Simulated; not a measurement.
TePt (Pmma), relaxed and computed with several functionals (plane waves, PAW).

| functional | a (Å) | c (Å) | V (Å³/atom) | ΔH_f (eV/atom) |
|---|---|---|---|---|
| PBE | 3.611 | 7.856 | 25.08 | -0.07 |
| r²SCAN | 3.588 | 7.802 | 24.65 | -0.08 |
| PBEsol | 3.601 | 7.236 | 22.76 | -0.05 |

Typed or built starts, not in the databases checked: TePt, Pmma (Pt on 2e, Te on 2f). All cells were relaxed under the symmetry of their starts (and spin orders); stability against distortions was not tested throughout. Rows with no word on spin ran without spin polarisation. Scalar-relativistic: spin–orbit coupling is off unless named, which matters more the heavier the elements.

Potentials: the later of the program's two PAW sets.

The program is a plane-wave DFT code.

Formation energies count from the lowest solids of the elements computed at the same level, not from gases.
